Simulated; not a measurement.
The cell whose phonons are given is a generated cell of Sn: the first start was made by placing the elements on the sites of a structure type, and the end was not matched to a known phase here, so it may be hypothetical. Known forms of Sn include space group No. 141, 227.

Phonons of a relaxed structure of Sn by density-functional perturbation theory (low response-accuracy setting, no LO–TO term) at Γ and zone-boundary points with q components 0 or ½ of the primitive reciprocal vectors. The numbers are results of PBEsol (plane waves to 420 eV, PAW, scalar-relativistic), not measurements. Γ-centred k-mesh 16×16×16, Fermi–Dirac smearing 0.05 eV. The values are rounded to 5 cm⁻¹; in metals and narrow-gap cells they move by 10 % and more with mesh and smearing.

```
Sn
1.0
    3.03174     0.00000     0.00000
    0.00000     3.03174     0.00000
    0.00000     0.00000     3.03174
Sn
1
Cartesian
  1.51587   1.51587   1.51587
```

Space group Pm-3m (No. 221), AFLOW prototype A_cP1_221_a (A_h).

Q: Is this structure dynamically stable at those wavevectors?

A: It is dynamically unstable: imaginary modes at X (½, 0, 0) (15i cm⁻¹).

Q: Give the phonon wavenumbers.

A: 
```tsv
q	wavenumbers (cm⁻¹; i marks imaginary)
Γ	0 (×3)
X (½, 0, 0)	15i (×2), 135
M (½, ½, 0)	15, 130 (×2)
R (½, ½, ½)	115 (×3)
```

Q: The atoms are displaced along the most unstable mode at X (½, 0, 0) (one member of a degenerate set) (largest move 0.15 Å) and cell and atoms are relaxed. What results?

A: The pattern moves Sn by 1.00 (largest amplitude of each element, relative to the largest of all) and lowers the symmetry to Pmma (No. 51) in a cell of 2 atoms. On relaxation it does not go back: it reaches P6/mmm (No. 191), AFLOW prototype A_hP1_191_a (A_f, as in Sn), 0.05 eV/atom below the parent; volume -3.4 %.

```cif
data_Sn
_chemical_formula_sum 'Sn1'
_space_group_name_H-M_alt 'P6/mmm'
_space_group_IT_number 191
_space_group_name_Hall '-P 6 2'
_cell_length_a 3.20458
_cell_length_b 3.20458
_cell_length_c 3.02709
_cell_angle_alpha 90.000
_cell_angle_beta 90.000
_cell_angle_gamma 120.000
loop_
_atom_site_label
_atom_site_type_symbol
_atom_site_symmetry_multiplicity
_atom_site_Wyckoff_symbol
_atom_site_fract_x
_atom_site_fract_y
_atom_site_fract_z
_atom_site_occupancy
Sn1 Sn 1 b 0.00000 0.00000 0.50000 1
```

No spin polarisation in the result.
